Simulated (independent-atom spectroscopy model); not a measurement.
**X-ray reflectivity of TiN / Al₂O₃**

Model calculation of the specular X-ray reflectivity by Parratt recursion with Névot-Croce roughness and Henke factors; no beam divergence or background; θ is the grazing angle of incidence, not 2θ. Photon energy 17479.3 eV; layers from the top.

```
layer  density (g/cm³)  thickness (nm)  roughness of its top (nm)
  TiN             4.58            4.62                       0.77
Al₂O₃             3.95       substrate                       0.34
```

(θ (°), log₁₀ R): (0.100, -0.01), (0.150, -0.85), (0.200, -1.59), (0.250, -2.09), (0.300, -2.54), (0.350, -2.97), (0.400, -3.42), (0.450, -3.83), (0.500, -4.14), (0.550, -4.33), (0.600, -4.49), (0.650, -4.69), (0.700, -4.94), (0.750, -5.29), (0.800, -5.75), (0.850, -6.42), (0.900, -7.33), (0.950, -7.06), (1.000, -6.80), (1.050, -6.79), (1.100, -6.91), (1.150, -7.14), (1.200, -7.44), (1.250, -7.77), (1.300, -8.01), (1.350, -8.12), (1.400, -8.16), (1.450, -8.23), (1.500, -8.33), (1.550, -8.46), (1.600, -8.61), (1.650, -8.76), (1.700, -8.90)

The reflectivity stays below one half from 0.15° on. Away from its ends the grid shows 1 minimum deeper than 0.02 in log₁₀ R, and log₁₀ R is -8.9 at 1.7°.
